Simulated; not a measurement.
ZnCl₂:
```xyz
6
Lattice="-2.7967 2.7967 4.9745 2.7967 -2.7967 4.9745 2.7967 2.7967 -4.9745" Properties=species:S:1:pos:R:3 pbc="T T T"
Zn     0.0000     2.7967     2.4872
Zn     0.0000     0.0000     0.0000
Cl     1.3984     1.2776    -1.2436
Cl     1.2776     4.1951     1.2436
Cl     1.3984     1.5192     3.7309
Cl     1.5192    -1.3984     6.2181
```

Cartesian axes are those of the cell as given.

**Question.** Give the high-frequency dielectric tensor and the Born effective charge tensors of the independent atoms from DFPT, DFT-PBEsol with PAW potentials.

**Answer.** 
ε∞:
```
2.95  0.00  0.00
0.00  2.95  0.00
0.00  0.00  3.06
```
Z* of atom 1 (Zn), rows: field, columns: displacement, in e:
```
 1.87  -0.32   0.00
 0.32   1.87   0.00
 0.00   0.00   2.08
```
Z* of atom 3 (Cl), rows: field, columns: displacement, in e:
```
-1.13   0.00   0.56
 0.00  -0.74   0.00
 0.58   0.00  -1.04
```

Static charges for comparison (Bader): Zn1 +1.08, Cl3 -0.54 e. Born charges measure polarisation by displacement and can exceed these by far.

Space group I-42d. Its axis ratio c/a = 1.78 departs by over 6 % from that of the usual cell of this phase: another minimum, or an error of the functional. The cell was relaxed with PBEsol under the symmetry of its start; its stability against distortions is not shown here.

Potentials: the later of the program's two PAW sets.
